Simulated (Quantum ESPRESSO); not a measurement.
```xyz
6
Lattice="3.7730 0.0000 0.0000 0.0000 3.7730 0.0000 0.0000 0.0000 6.8267" Properties=species:S:1:pos:R:3 pbc="T T T"
Y      0.0000     1.8865     1.5512
Y      1.8865     0.0000     5.2754
S      0.0000     1.8865     4.4071
S      1.8865     0.0000     2.4196
F      0.0000     0.0000     0.0000
F      1.8865     1.8865     0.0000
```
The cell comes from the Materials Project (a computed structure). It is YSF in P4/nmm; whether this form has been observed was not checked. Stability against distortions was not tested. Forces on the atoms reach 0.13 eV/Å at this level. The run has no spin polarisation.

A lattice sum over point charges, one formal value an element (Y +3, S -2, F -1), with no Sternheimer factor, costs far less than a self-consistent run. Taken along the main axis of each site's self-consistent tensor, it gives:

```tsv
site	V along that axis, point charges (a.u.)
Y (atoms 1, 2)	-0.006
S (atoms 3, 4)	-0.009
F (atoms 5, 6)	0.012
```

How do the values of a PBE PAW density (pw.x of a modified build of Quantum ESPRESSO, JTH datasets) with the all-electron reconstruction of Petrilli and co-workers compare?


| site | Vzz, PAW (a.u.) | PAW over point charges |
|---|---|---|
| Y | 0.222 | -35 |
| S | -0.285 | 32 |
| F | 0.192 | 16 |
Along that axis the sign differs on Y.  Cores are frozen. Against all-electron runs on small test molecules, this scheme's |Vzz| missed by −3 % on S, −6 to +4 % (−29 % in KF) on F. Y had no test against all-electron runs.
